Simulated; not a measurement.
Input:

hypothetical Ta (diamond)

```cif
data_Ta8
_chemical_formula_sum 'Ta8'
_space_group_name_H-M_alt 'Fd-3m :1'
_space_group_IT_number 227
_space_group_name_Hall 'F 4d 2 3 -1d'
_cell_length_a 6.10395
_cell_length_b 6.10395
_cell_length_c 6.10395
_cell_angle_alpha 90.000
_cell_angle_beta 90.000
_cell_angle_gamma 90.000
loop_
_atom_site_label
_atom_site_type_symbol
_atom_site_symmetry_multiplicity
_atom_site_Wyckoff_symbol
_atom_site_fract_x
_atom_site_fract_y
_atom_site_fract_z
_atom_site_occupancy
Ta1 Ta 8 a 0.00000 0.00000 0.00000 1
```
(The calculation used a cell of 2 atoms; values per cell refer to that cell.)

The volume is varied about the relaxed value V₀ at fixed cell shape. Symmetry pins the atoms to their sites.

Level of theory: PBE (plane waves to 420 eV, PAW, scalar-relativistic). k mesh 13×13×13 (Γ-centred), Fermi-Dirac smearing 0.05 eV. E stands for the smeared free energy. Compression counts positive. Spin-orbit coupling is left out, though Ta is heavy. Ta is run without spin polarisation. Ta was placed on the diamond prototype; in this space group it isn't among the measured cells at hand, so it is a hypothetical phase, unless it forms under other conditions; the measured ambient cells at hand have space group No. 229. Ta was relaxed with its symmetry unable to fall. The zero of ΔE is the relaxed starting cell.

The scan covers V/V₀ from 0.900 to 1.100 in 13 points.

What bulk modulus B₀ follows from a third-order Birch-Murnaghan fit?

70.2 GPa.

What is the fitted pressure derivative B₀′?

3.2.

(A scan under strain: stresses follow from slopes of the energy per volume, elastic moduli from its curvatures.)
